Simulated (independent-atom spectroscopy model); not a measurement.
## Mg₂B₂O₅: ion backscattering

Material: Mg₂B₂O₅, density 2.93 g/cm³ (from a DFT-relaxed cell). Simulated ion backscattering from a thin film (Rutherford cross sections with L'Ecuyer screening, mean atomic weights, no energy loss or resonances); ideal resolution, and atoms about as light as the ion give no peak.

Conditions: 1.5 MeV ⁴He ions, scattering angle 170°.

```csv
energy (keV),assignment,relative intensity,kinematic factor,cross section (b/sr)
320,B,13.3,0.2136,0.0437
544,O,100.0,0.3625,0.132
775,Mg,96.8,0.5170,0.318
```
